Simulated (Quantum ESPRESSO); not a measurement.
Field gradients of Hf(BH$_{4}$)$_{4}$ from PBE PAW (JTH datasets; density from pw.x of a modified build of Quantum ESPRESSO, gradients reconstructed from it by a script). The input of pw.x:

```
&CONTROL
  calculation = 'scf'
  prefix = 'x'
  pseudo_dir = './pseudo'
  outdir = './out'
  tprnfor = .true.
/
&SYSTEM
  ibrav = 0
  nat = 21
  ntyp = 3
  ecutwfc = 60
  ecutrho = 240
  occupations = 'fixed'
  nbnd = 24
/
&ELECTRONS
  conv_thr = 1e-11
/
ATOMIC_SPECIES
Hf 178.490 Hf.GGA_PBE-JTH.UPF
B 10.810 B.GGA_PBE-JTH.UPF
H 1.008 H.GGA_PBE-JTH.UPF
CELL_PARAMETERS angstrom
    5.982720000000     0.000000000000     0.000000000000
    0.000000000000     5.982720000000     0.000000000000
    0.000000000000     0.000000000000     5.982720000000
ATOMIC_POSITIONS crystal
Hf     0.000000000000     0.000000000000     0.000000000000
B      0.219980000000     0.780020000000     0.780020000000
B      0.780020000000     0.780020000000     0.219980000000
B      0.780020000000     0.219980000000     0.780020000000
B      0.219980000000     0.219980000000     0.219980000000
H      0.750580000000     0.750580000000     0.016350000000
H      0.750580000000     0.249420000000     0.983650000000
H      0.249420000000     0.249420000000     0.016350000000
H      0.249420000000     0.750580000000     0.983650000000
H      0.016350000000     0.750580000000     0.750580000000
H      0.983650000000     0.750580000000     0.249420000000
H      0.016350000000     0.249420000000     0.249420000000
H      0.983650000000     0.249420000000     0.750580000000
H      0.750580000000     0.016350000000     0.750580000000
H      0.249420000000     0.983650000000     0.750580000000
H      0.249420000000     0.016350000000     0.249420000000
H      0.750580000000     0.983650000000     0.249420000000
H      0.334370000000     0.334370000000     0.334370000000
H      0.334370000000     0.665630000000     0.665630000000
H      0.665630000000     0.665630000000     0.334370000000
H      0.665630000000     0.334370000000     0.665630000000
K_POINTS automatic
4 4 4 0 0 0
```
The cell comes from the Materials Project (a computed structure). It is Hf(BH4)4 in P-43m; whether this form has been observed was not checked. Stability against distortions was not tested. The run has no spin polarisation.

Vzz is the sum of three terms, each taken along its main axis: the smooth valence density, the ions (nucleus and frozen core) with the augmentation charges of all other spheres, and the all-electron minus smooth density in the atom's own sphere. The split hangs on the datasets.  Cores are frozen. Against all-electron runs on small test molecules, this scheme's |Vzz| missed by +19 % on B, −3 to +1 % on H.

```
site                              smooth valence density  ions and other spheres  own sphere  Vzz (a.u.)
--------------------------------  ----------------------  ----------------------  ----------  ----------
B (atoms 2, 3, 4, 5)                              -0.313                   0.236         ___         ___
H1 (atoms 6, 7, 8, 9, 10, 11, …)                  -0.191                   0.344         ___         ___
H2 (atoms 18, 19, 20, 21)                         -0.399                   0.610         ___         ___
```

What belongs in the gaps?


- B (atoms 2, 3, 4, 5), own sphere: -0.080
- B (atoms 2, 3, 4, 5), Vzz (a.u.): -0.157
- H1 (atoms 6, 7, 8, 9, 10, 11, …), own sphere: -0.001
- H1 (atoms 6, 7, 8, 9, 10, 11, …), Vzz (a.u.): 0.152
- H2 (atoms 18, 19, 20, 21), own sphere: -0.001
- H2 (atoms 18, 19, 20, 21), Vzz (a.u.): 0.209
